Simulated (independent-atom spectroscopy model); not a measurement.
# X-ray reflectivity of In / Cu / Fe / SiC

Model calculation of the specular X-ray reflectivity by Parratt recursion with Névot-Croce roughness and Henke factors; no beam divergence or background; θ is the grazing angle of incidence, not 2θ. Photon energy 8047.8 eV; layers from the top.

```csv
layer,density (g/cm³),thickness (nm),roughness of its top (nm)
In,7.11,28.7,0.25
Cu,8.68,4.29,0.17
Fe,7.27,23.5,0.56
SiC,3.21,substrate,0.18
```

| θ (°) | log₁₀ R |
| --- | --- |
| 0.07 | -0.02 |
| 0.09 | -0.02 |
| 0.11 | -0.03 |
| 0.13 | -0.03 |
| 0.15 | -0.04 |
| 0.17 | -0.05 |
| 0.19 | -0.05 |
| 0.21 | -0.06 |
| 0.23 | -0.07 |
| 0.25 | -0.08 |
| 0.27 | -0.10 |
| 0.29 | -0.12 |
| 0.31 | -0.15 |
| 0.33 | -0.20 |
| 0.35 | -0.30 |
| 0.37 | -0.56 |
| 0.39 | -0.67 |
| 0.41 | -0.88 |
| 0.43 | -1.34 |
| 0.45 | -1.17 |
| 0.47 | -1.17 |
| 0.49 | -1.39 |
| 0.51 | -1.59 |
| 0.53 | -2.07 |
| 0.55 | -1.66 |
| 0.57 | -1.51 |
| 0.59 | -1.79 |
| 0.61 | -2.04 |
| 0.63 | -2.12 |
| 0.65 | -2.49 |
| 0.67 | -2.11 |
| 0.69 | -1.88 |
| 0.71 | -2.09 |
| 0.73 | -2.57 |
| 0.75 | -2.47 |
| 0.77 | -2.53 |
| 0.79 | -2.76 |
| 0.81 | -2.39 |
| 0.83 | -2.26 |
| 0.85 | -2.58 |
| 0.87 | -3.07 |
| 0.89 | -2.71 |
| 0.91 | -2.73 |
| 0.93 | -3.09 |
| 0.95 | -2.81 |
| 0.97 | -2.62 |
| 0.99 | -2.86 |
| 1.01 | -3.34 |
| 1.03 | -2.97 |
| 1.05 | -2.90 |
| 1.07 | -3.33 |
| 1.09 | -3.34 |
| 1.11 | -2.93 |
| 1.13 | -2.99 |
| 1.15 | -3.43 |
| 1.17 | -3.33 |
| 1.19 | -3.12 |
| 1.21 | -3.42 |
| 1.23 | -3.92 |
| 1.25 | -3.25 |

The reflectivity stays below one half from 0.35° on. Away from its ends the grid shows 11 minima deeper than 0.02 in log₁₀ R, and log₁₀ R is -3.2 at 1.25°. Above the critical angle this step would barely resolve the fastest fringes.
